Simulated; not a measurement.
Starting cell, MoSe$_{2}$ (2H-MoS2 type, space group P6_3/mmc):

```
CELL_PARAMETERS angstrom
      3.27700     0.00000     0.00000
     -1.63850     2.83796     0.00000
      0.00000     0.00000    12.73102
ATOMIC_POSITIONS crystal
  Mo 0.33333 0.66667 0.25000
  Mo 0.66667 0.33333 0.75000
  Se 0.33333 0.66667 0.61852
  Se 0.66667 0.33333 0.11852
  Se 0.66667 0.33333 0.38148
  Se 0.33333 0.66667 0.88148
```

In this cell atom 1 (Mo, nearest neighbour Se at 2.526 Å; its periodic images, 3.3 Å or more away, move with it) is moved by s along Cartesian [111], unit vector (0.577, 0.577, 0.577); all other atoms and the cell stay fixed.

Method: PBE-D3(BJ) (plane waves to 420 eV, PAW, scalar-relativistic). k mesh 9×9×2 (Γ-centred), Fermi-Dirac smearing 0.05 eV. The energy includes the smearing's −TS. Stress and pressure are positive under compression. Left out: 3 of 11 points, with atoms too close for the PAW data. As the smearing reaches across the gap at some points, energies and forces of such displacements shift with the k mesh and the smearing. F∥ is the force on the atom along that direction. F⊥ is the part of the force across the line. MoSe2 is run without spin polarisation. MoSe2 was relaxed with its symmetry unable to fall. The PAW data are the program's earlier set. The zero of ΔE is the undisplaced structure.

| s (Å) | ΔE (meV/cell) | |F⊥| (eV/Å) | F∥ (eV/Å) | P (GPa) |
|---|---|---|---|---|
| -0.456 | 2350 | 2.620 | 11.249 | 7.2 |
| -0.304 | 994 | 1.443 | 6.791 | 3.0 |
| -0.152 | 241 | 0.649 | 3.209 | 0.7 |
| 0.000 | 0 | 0.000 | 0.000 | 0.0 |
| 0.152 | 236 | 0.710 | -3.104 | 0.7 |
| 0.304 | 942 | 1.664 | -6.163 | 2.7 |
| 0.456 | 2093 | 2.947 | -8.891 | 5.9 |
| 0.608 | 3605 | 4.999 | -10.923 | 10.2 |

Read from the data:

```
Item                                                                                                                                                  Result
--------------------------------------------------------  --------------------------------------------------------------------------------------------------
Energy at s = 0.608 Å                                                                                                                          3605 meV/cell
Force along the line at s = -0.456 Å                                                                                                               11.2 eV/Å
Symmetry of the curve                                                                                    not even: the negative side lies higher at ±0.456 Å
Shape of the curve                                                                            a single well with its minimum at or next to zero displacement
Force constant k = d²E/ds² at s = 0 (finite differences)                                                                                          20.6 eV/Å²
Harmonic estimate at the end of the scan                  ½ks² = 3806 meV/cell against the computed 3605 meV/cell, so the well is softer than harmonic there
```

(A displaced cell: forces are minus the slopes of the energy, force constants its curvatures, and phonons follow from these.)
